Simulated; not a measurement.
## CmRh in the CsCl-type structure

Level of theory: DFT, PBEsol, scalar-relativistic, collinear spin; plane waves to 420 eV with PAW datasets, Γ-centred 10×10×10 mesh, 0.05 eV Gaussian smearing. The datasets are the program's generated set soft_2.

```
Cm Rh
1.0
     3.41083    0.00000    0.00000
     0.00000    3.41083    0.00000
     0.00000    0.00000    3.41083
Cm Rh
1 1
Direct
  0.00000 0.00000 0.00000
  0.50000 0.50000 0.50000
```

The structure was built from a prototype; whether the compound forms in it isn't claimed.

Magnetic state: ferromagnetic, site spin moments Cm 6.61; Rh -0.08 μB.

Path: Γ–X–M–Γ–R–X | R–M, with Γ = (0.000, 0.000, 0.000), X = (0.000, 0.500, 0.000), M = (0.500, 0.500, 0.000), R = (0.500, 0.500, 0.500) in reciprocal vectors of the calculation's cell.

**Question.** Is it a metal or an insulator, and if it has a gap, where are the band edges on this path?

**Answer.** A metal: bands cross the Fermi level.

Bands as a text map, energy in eV from the Fermi level (dashes), each leg drawn with the same width, + spin up, o spin down, # both:
```
  2.86 |oo  o+    o + + ++ oooo  o       o         ++
  2.57 |  oo o+ +   o     #             #        o   
  2.29 | +++# o+ o + +  o+ ++   +         #+      +  
  2.00 |++  oooooooo   +ooo +++#o+o    oo#oo    o    
  1.71 | o#oo#oooooooooooo##o o oooooooo#oooooooooooo
  1.43 |ooo#oo    #o#ooo#oooooooooooooooo#  ooooo#ooo
  1.14 |oooooo++ oooooooo+oooooooooo oo#ooo+  ooooooo
  0.86 |    # oo#+   oooooo       #o      +o   o  ooo
  0.57 |     #   + +oo               o#  +   oo #o   
  0.29 |      o   +o  o             o   + + o     ooo
  0.00 |------+o#o-+##+#-----------o-oo#--oo---###+++
 -0.29 |       +  #o    +          + +#o#o +  #+     
 -0.57 |     ++++     +             +#     ++##++++++
 -0.86 |    + ++++  +#o+o++    +   oo    #++oo#oooooo
 -1.14 |   +++  +# +   o+ ++    +  + #   ++  o       
 -1.43 |  ++  +++++ o   +o ++ +   ##+##+++#+++       
 -1.71 |###oo#ooo  #+   o+######++o  ++##+ o +       
 -2.00 |   o#o#####++++++#+o   ooo+############++++++
 -2.29 |++++++ooooo#++++###+++++++#++#+++ oo++##+++++
 -2.57 |+++++#+#++++##+##+++++++ o # +##+#+#  +####++
 -2.86 |    #+++#+++++#+++#    +###+++#o#+#++++ #++##
 -3.14 |    + o  o               +    +###     +#o   
 -3.43 |   o oo##oo      o#o   o+++    ++ ##         
 -3.71 |  o#oo+  + oo  oo+ #   +o       ++      +#o  
 -4.00 |oo# ++++++++ooo #o++oo# +         ++     +#oo
 -4.29 |++++o+      +###++o ++                    +##
 -4.57 |             +++                           ++
 -4.86 |                  +    o                     
        Γ      X      M      Γ      R      XR       M
```

Without a U the 5f levels of Cm lie too near the Fermi level, so their share of the states there, and what hangs on it, is overstated. No spin–orbit coupling, a notable omission for heavy elements. The run wasn't fully tested for a lower electronic state. Site moments are of spin, integrated over atomic spheres. Only parallel moments were tried, so the real magnetic order may be another.

Cost: the run behind this (2 atoms in its input, 2 SCF iterations) took 2.5 s (wall time) on 4 threads (processor not recorded). The program was a development build.
